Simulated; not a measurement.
Values for one crystal, relaxed and computed with DFT-HSE06 with PAW potentials; other levels are named.

* **Volume per atom**: 12.58 Å³
* **Band gap**: 3.25 eV (indirect)
* **Bulk modulus (Birch–Murnaghan fit)**: 186 GPa
* **Conduction-band minimum**: at Γ
* **Smallest direct gap on the standard path**: 3.32 eV
* **Valence-band maximum**: at R
* **Pressure derivative B′**: 4.4

Task: Pick the material that matches.
A. ZrS2, fluorite
B. MgS, rock salt
C. LiF, rock salt
D. BaTiO3, cubic perovskite

Result: D, BaTiO3, cubic perovskite

Space group Pm-3m (cubic perovskite). This is a known high-temperature phase of the composition, computed here at zero pressure and temperature. Symmetry was held in the HSE06 relaxation; its stability against distortions is not shown here. The run is not spin-polarised. The hybrid was solved on a coarse mesh, the path and, where they were found, the r²SCAN edge points; its band edges are the extreme levels among these. Scalar-relativistic: spin–orbit coupling is off unless named, which matters more the heavier the elements.

Potentials: the later of the program's two PAW sets.
